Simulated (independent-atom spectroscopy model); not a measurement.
# X-ray reflectivity of MoSe₂ / GaAs

Calculated: specular X-ray reflectivity by Parratt recursion with Névot-Croce roughness and Henke factors; no beam divergence or background; θ is the grazing angle of incidence, not 2θ. Photon energy 17479.3 eV; layers from the top.

```csv
layer,density (g/cm³),thickness (nm),roughness of its top (nm)
MoSe₂,6.53,14.2,0.49
GaAs,5.32,substrate,0.31
```

(θ (°), log₁₀ R): (0.080, -0.03), (0.110, -0.04), (0.140, -0.09), (0.170, -0.56), (0.200, -1.37), (0.230, -1.70), (0.260, -1.81), (0.290, -2.14), (0.320, -2.55), (0.350, -2.64), (0.380, -2.66), (0.410, -2.87), (0.440, -3.21), (0.470, -3.38), (0.500, -3.33), (0.530, -3.40), (0.560, -3.67), (0.590, -3.98), (0.620, -3.96), (0.650, -3.91), (0.680, -4.05), (0.710, -4.38), (0.740, -4.59), (0.770, -4.47), (0.800, -4.46), (0.830, -4.67), (0.860, -5.06), (0.890, -5.12), (0.920, -4.96), (0.950, -5.00), (0.980, -5.30), (1.010, -5.72), (1.040, -5.60), (1.070, -5.44), (1.100, -5.55), (1.130, -5.98), (1.160, -6.37), (1.190, -6.05), (1.220, -5.93), (1.250, -6.14)

The reflectivity stays below one half from 0.17° on. Away from its ends the grid shows 6 minima deeper than 0.02 in log₁₀ R, and log₁₀ R is -6.1 at 1.25°.
